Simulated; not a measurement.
**TiAs4Ge2 as a free-standing sheet: computed properties**

TiAs$_{4}$Ge$_{2}$:
```yaml
crystal:
  lattice:
    - [3.79227, 0.00000, 0.00000]
    - [-1.89613, 3.28420, 0.00000]
    - [0.00000, 0.00000, 46.00000]
  atoms:
    - { symbol: As, position: [0.33333, 0.66667, 0.39186] }
    - { symbol: Ge, position: [0.66667, 0.33333, 0.41656] }
    - { symbol: As, position: [0.66667, 0.33333, 0.46938] }
    - { symbol: Ti, position: [0.00000, 0.00000, 0.50000] }
    - { symbol: As, position: [0.33333, 0.66667, 0.53062] }
    - { symbol: Ge, position: [0.33333, 0.66667, 0.58344] }
    - { symbol: As, position: [0.66667, 0.33333, 0.60814] }
```
Free-standing layer in the xy plane with vacuum along z and no interaction between images.

Method: PBE (plane waves, PAW). Lattice and atoms are relaxed at this level; other levels are named.

Structure:

```json
{
  "In-plane lattice": "a = 3.792 Å",
  "distance_between_the_outermost_nuclei": "9.95 Å"
}
```

Electronic structure:

```json
{
 "electronic_character": "metallic",
 "work_function": "4.66 eV",
 "Gap with spin–orbit coupling": "none"
}
```

Space group P-3m1 (MA2Z4 (octahedral core, outer Z over the far inner Z)-type). The layer was typed in or built on a layer type; whether it exists free-standing was not checked. The PBE relaxation kept the symmetry of its start; whether a distortion lowers the energy is not shown. The run is not spin-polarised. Scalar-relativistic: spin–orbit coupling is off unless named, which matters more the heavier the elements.

Potentials: the later of the program's two PAW sets.
